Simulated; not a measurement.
Question: GaN (rock salt, Fm-3m) is relaxed with DFT-PBE with PAW potentials. What lattice parameters of the conventional cell result?

Answer: a = 4.268 Å.

Question: Is it a metal or does it have a gap at this level?

Answer: A gap of 0.41 eV, indirect.

This is a known high-pressure phase of the composition, computed here at zero pressure and temperature. The cell was relaxed with PBE under the symmetry of its start; phonons on a q-mesh show no instability. Scalar-relativistic: spin–orbit coupling is off unless named, which matters more the heavier the elements.

Potentials: the later of the program's two PAW sets.
